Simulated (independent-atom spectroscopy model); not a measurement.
# X-ray reflectivity of Ru / Be / GaN

Model calculation of the specular X-ray reflectivity by Parratt recursion with Névot-Croce roughness and Henke factors; no beam divergence or background; θ is the grazing angle of incidence, not 2θ. Photon energy 8047.8 eV; layers from the top.

```
layer  density (g/cm³)  thickness (nm)  roughness of its top (nm)
   Ru            11.53            2.37                       0.18
   Be             1.82            7.97                       0.38
  GaN             6.15       substrate                       0.14
```

(θ (°), log₁₀ R): (0.100, -0.02), (0.150, -0.03), (0.200, -0.05), (0.250, -0.09), (0.300, -0.29), (0.350, -0.35), (0.400, -0.52), (0.450, -0.66), (0.500, -0.87), (0.550, -1.12), (0.600, -1.40), (0.650, -1.57), (0.700, -1.58), (0.750, -1.53), (0.800, -1.51), (0.850, -1.55), (0.900, -1.65), (0.950, -1.80), (1.000, -2.00), (1.050, -2.22), (1.100, -2.39), (1.150, -2.46), (1.200, -2.44), (1.250, -2.43), (1.300, -2.46), (1.350, -2.56), (1.400, -2.73), (1.450, -2.98), (1.500, -3.33), (1.550, -3.69), (1.600, -3.77), (1.650, -3.64), (1.700, -3.56), (1.750, -3.59), (1.800, -3.76), (1.850, -4.11), (1.900, -4.86), (1.950, -5.48), (2.000, -4.42), (2.050, -4.05)

The reflectivity stays below one half from 0.35° on. Away from its ends the grid shows 4 minima deeper than 0.02 in log₁₀ R, and log₁₀ R is -4.1 at 2.05°.
